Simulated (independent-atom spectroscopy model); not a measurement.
Simulated ion backscattering from a thin film (Rutherford cross sections with L'Ecuyer screening, mean atomic weights, no energy loss or resonances); ideal resolution, and atoms about as light as the ion give no peak. Conditions: 2 MeV ⁴He ions, scattering angle 160°.

Q: Which composition gives this spectrum?

```tsv
energy (keV)	relative intensity
155	0.043
742	10.6
1011	2.4
1445	29.7
1788	100.0
```

In this model the signal per atom, relative to the largest, is 0.00130 for the peak at 155, 0.0176 for the peak at 742, 0.0355 for the peak at 1011, 0.148 for the peak at 1445, 1.00 for the peak at 1788.

A. NaLiLa₂Ti₄O₁₂
B. NaLi₂La₃Ti₆O₁₈
C. Na₂LiLa₃Ti₆O₁₈
D. Na₂Li₂La₂Ti₇O₂₀

A: C. Assignments: 155 Li, 742 O, 1011 Na, 1445 Ti, 1788 La. Intensity over signal per atom gives Li 0.043/0.00130 ≈ 33, O 10.6/0.0176 ≈ 600, Na 2.4/0.0355 ≈ 67, Ti 29.7/0.148 ≈ 200, La 100.0/1.00 ≈ 100, in the ratio 1 : 18 : 2 : 6 : 3.
